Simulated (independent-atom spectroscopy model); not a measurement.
Calculated: specular X-ray reflectivity by Parratt recursion with Névot-Croce roughness and Henke factors; no beam divergence or background; θ is the grazing angle of incidence, not 2θ. Photon energy 10000 eV (λ = 1.2398 Å).

**Question.** A film of Al lies on SiC (density 3.21 g/cm³, roughness 0.28 nm). What thickness, density and surface roughness give this curve?

(θ (°), log₁₀ R): (0.080, -0.01), (0.110, -0.01), (0.140, -0.01), (0.170, -0.03), (0.200, -0.34), (0.230, -0.84), (0.260, -2.34), (0.290, -1.83), (0.320, -1.79), (0.350, -2.37), (0.380, -3.14), (0.410, -2.53), (0.440, -2.55), (0.470, -3.11), (0.500, -3.83), (0.530, -3.15), (0.560, -3.11), (0.590, -3.57), (0.620, -4.69), (0.650, -3.74), (0.680, -3.58), (0.710, -3.92), (0.740, -5.34), (0.770, -4.38), (0.800, -4.02), (0.830, -4.22), (0.860, -5.19), (0.890, -5.10), (0.920, -4.48), (0.950, -4.52), (0.980, -5.12), (1.010, -5.86), (1.040, -4.94), (1.070, -4.83), (1.100, -5.18), (1.130, -5.94), (1.160, -5.40), (1.190, -5.16), (1.220, -5.33), (1.250, -5.82)

**Answer.** The curve was made with thickness 27 nm, density 2.39 g/cm³ and roughness 0.95 nm. In a fit the fringe spacing fixes the thickness, the fringe contrast the density (the film is lighter than the substrate, whose critical angle can dominate), and the decay at high angle the roughness. Three successive clear minima on this grid, from 0.86° to 1.13°, give λ/(2Δsin θ) ≈ 26 nm without a refraction correction.
